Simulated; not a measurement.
Given:

BaTi$_{2}$Te$_{2}$O:
```
CELL_PARAMETERS angstrom
      4.07183     0.00000     0.00000
      0.00000     4.07183     0.00000
      0.00000     0.00000     7.95732
ATOMIC_POSITIONS crystal
  Ba 0.00000 0.00000 0.00000
  Ti 0.50000 0.00000 0.50000
  Ti 0.00000 0.50000 0.50000
  Te 0.50000 0.50000 0.75118
  Te 0.50000 0.50000 0.24882
  O  0.00000 0.00000 0.50000
```

This is the PBEsol-relaxed structure.

Task: All from DFT-PBEsol with PAW potentials, unless another level is named. Estimate the electronic character.

Result: metallic (no gap).

Task: Predict the formation energy from the elements (no fitted shifts).

Result: -1.58 eV/atom.

Task: What about the density of states at the Fermi level?

Result: 0.77 states/eV per atom (mean over ±0.08 eV).

Task: And the gap with spin–orbit coupling?

Result: none (metallic).

Space group P4/mmm. The start of the workflow was typed in or built on a structure type; neither database checked (COD, Materials Project) lists it. Whether it is the stable phase at ambient conditions was not checked. Symmetry was held in the PBEsol relaxation; its stability against distortions is not shown here. The workflow began spin-polarised and lost its moments. The compound may be a true metal, but semilocal functionals without U, or a wrong spin order, can also close a gap. The references are the lowest solids computed at this level, not always the standard phases (solids in place of the gases). Scalar-relativistic: spin–orbit coupling is off unless named, which matters more the heavier the elements.

Potentials: the earlier of the program's two PAW sets. The files were generated under PBE; for other functionals the program regenerates the frozen cores, and for LDA and PBEsol the local potential too.
